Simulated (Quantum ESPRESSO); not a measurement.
Cs2KYF6 (changed cell): field gradients at the nuclei

```xyz
10
Lattice="0.0000 4.8587 4.7144 4.8587 0.0000 4.7144 4.8587 4.8587 0.0000" Properties=species:S:1:pos:R:3 pbc="T T T"
K      4.8587     4.8587     4.7144
Cs     7.2881     7.2881     7.0716
Cs     2.4294     2.4294     2.3572
Y      0.0000     0.0000     0.0000
F      2.1926     4.8587     4.7144
F      7.5249     4.8587     4.7144
F      4.8587     2.1926     4.7144
F      4.8587     7.5249     4.7144
F      4.8587     4.8587     2.1690
F      4.8587     4.8587     7.2599
```
The cell was made here from a computed Materials Project entry: strained by -2 % along the cube axis and by +1 % across it, atoms relaxed (PBE without dispersion, pw.x of a modified build of Quantum ESPRESSO, symmetry kept). The parent is Cs2KYF6 in Fm-3m; whether this form has been observed was not checked. Stability against distortions was not tested. The run has no spin polarisation.

Computed: field gradients by a PBE PAW density (pw.x of Quantum ESPRESSO, JTH datasets) with the all-electron reconstruction of Petrilli and co-workers, 22.5 Ha, k-mesh 4×4×4 through Γ.

```csv
site,site symmetry,Vzz (a.u.),η_Q,∣C_Q∣ (MHz)
K (atom 1),4/mmm,-0.137,0.00,1.88 (³⁹K)
"Cs (atoms 2, 3)",-4m2,under 0.02,–,under 0.016 (¹³³Cs)
Y (atom 4),4/mmm,-0.164,0.00,–
"F1 (atoms 5, 6, 7, 8)",m2m,0.066,0.38,–
"F2 (atoms 9, 10)",4mm,0.022,0.00,–
```

Quadrupole moments taken as inputs (sizes, barn, from the tables of PySCF and pymatgen): ³⁹K 0.0585, ¹³³Cs 0.00343.

Convention: |Vzz| is the largest principal value, η_Q = (Vxx − Vyy)/Vzz, |C_Q| = |eQVzz/h|. Cores are frozen. Against all-electron runs on small test molecules, this scheme's |Vzz| missed by +10 % on K, −6 to +4 % (−29 % in KF) on F. Y had no test against all-electron runs.
